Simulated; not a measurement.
K2O:
Space group Fm-3m (No. 225); a = b = c = 6.4781 Å, α = β = γ = 90.00°

| atom | site | symmetry | x | y | z |
|---|---|---|---|---|---|
| K | 8c | -43m | 0.2500 | 0.2500 | 0.2500 |
| O | 4a | m-3m | 0.0000 | 0.0000 | 0.0000 |
(The calculation used a cell of 3 atoms; values per cell refer to that cell.)

Relaxed with PBE.

Q: Which orbitals make up the states near the band edges in DFT-PBE with PAW potentials?

A: Top 1 eV of the valence band: O 2p 89 %, K 4s 5 %. Bottom 1 eV of the conduction band: K 4s 69 %, O 2p 11 %, O 2s 10 %, outside the projected shells 5 %. Projections are on Löwdin-orthogonalised atomic valence shells; empty p or d shells of many metals are not among them.

Q: Tabulate the density of states.

A: States/eV per cell of 3 atoms, in 0.25 eV bins, energy from the valence-band maximum.

| E (eV) | total | O 2p | K 4s | K 3p |
|---|---|---|---|---|
| -7.86 | 0.00 | 0.00 | 0.00 | 0.00 |
| -7.61 | 0.00 | 0.00 | 0.00 | 0.00 |
| -7.36 | 0.00 | 0.00 | 0.00 | 0.00 |
| -7.11 | 0.00 | 0.00 | 0.00 | 0.00 |
| -6.86 | 0.00 | 0.00 | 0.00 | 0.00 |
| -6.61 | 0.00 | 0.00 | 0.00 | 0.00 |
| -6.36 | 0.00 | 0.00 | 0.00 | 0.00 |
| -6.11 | 0.00 | 0.00 | 0.00 | 0.00 |
| -5.86 | 0.00 | 0.00 | 0.00 | 0.00 |
| -5.61 | 0.00 | 0.00 | 0.00 | 0.00 |
| -5.36 | 0.00 | 0.00 | 0.00 | 0.00 |
| -5.11 | 0.00 | 0.00 | 0.00 | 0.00 |
| -4.86 | 0.00 | 0.00 | 0.00 | 0.00 |
| -4.61 | 0.00 | 0.00 | 0.00 | 0.00 |
| -4.36 | 0.00 | 0.00 | 0.00 | 0.00 |
| -4.11 | 0.00 | 0.00 | 0.00 | 0.00 |
| -3.86 | 0.00 | 0.00 | 0.00 | 0.00 |
| -3.61 | 0.00 | 0.00 | 0.00 | 0.00 |
| -3.36 | 0.00 | 0.00 | 0.00 | 0.00 |
| -3.11 | 0.00 | 0.00 | 0.00 | 0.00 |
| -2.86 | 0.00 | 0.00 | 0.00 | 0.00 |
| -2.61 | 0.00 | 0.00 | 0.00 | 0.00 |
| -2.36 | 0.00 | 0.00 | 0.00 | 0.00 |
| -2.11 | 0.00 | 0.00 | 0.00 | 0.00 |
| -1.86 | 0.00 | 0.00 | 0.00 | 0.00 |
| -1.61 | 0.00 | 0.00 | 0.00 | 0.00 |
| -1.36 | 0.00 | 0.00 | 0.00 | 0.00 |
| -1.11 | 0.00 | 0.00 | 0.00 | 0.00 |
| -0.86 | 0.03 | 0.02 | 0.00 | 0.00 |
| -0.61 | 5.06 | 4.04 | 0.72 | 0.03 |
| -0.36 | 7.34 | 6.51 | 0.44 | 0.07 |
| -0.11 | 11.57 | 10.84 | 0.10 | 0.11 |
| 0.14 | 0.00 | 0.00 | 0.00 | 0.00 |
| 0.39 | 0.00 | 0.00 | 0.00 | 0.00 |
| 0.64 | 0.00 | 0.00 | 0.00 | 0.00 |
| 0.89 | 0.00 | 0.00 | 0.00 | 0.00 |
| 1.14 | 0.00 | 0.00 | 0.00 | 0.00 |
| 1.39 | 0.00 | 0.00 | 0.00 | 0.00 |
| 1.64 | 0.00 | 0.00 | 0.00 | 0.00 |
| 1.89 | 0.04 | 0.00 | 0.03 | 0.00 |
| 2.14 | 0.09 | 0.01 | 0.06 | 0.00 |
| 2.39 | 0.14 | 0.02 | 0.09 | 0.00 |
| 2.64 | 0.19 | 0.03 | 0.13 | 0.00 |
| 2.89 | 0.27 | 0.04 | 0.18 | 0.01 |
| 3.14 | 0.42 | 0.07 | 0.25 | 0.01 |
| 3.39 | 3.11 | 0.21 | 1.02 | 0.03 |
| 3.64 | 3.39 | 0.37 | 1.60 | 0.05 |
| 3.89 | 0.35 | 0.05 | 0.19 | 0.00 |
| 4.14 | 0.00 | 0.00 | 0.00 | 0.00 |
| 4.39 | 0.00 | 0.00 | 0.00 | 0.00 |
| 4.64 | 0.00 | 0.00 | 0.00 | 0.00 |
| 4.89 | 0.07 | 0.00 | 0.01 | 0.00 |
| 5.14 | 0.65 | 0.01 | 0.11 | 0.00 |
| 5.39 | 1.80 | 0.04 | 0.29 | 0.01 |
| 5.64 | 2.31 | 0.06 | 0.56 | 0.01 |
| 5.89 | 3.46 | 0.13 | 1.33 | 0.02 |
| 6.14 | 3.54 | 0.12 | 1.05 | 0.01 |
| 6.39 | 4.81 | 0.09 | 0.72 | 0.01 |

The PBE relaxation kept the symmetry of its start; phonons on a q-mesh show no instability.

Potentials: the later of the program's two PAW sets.
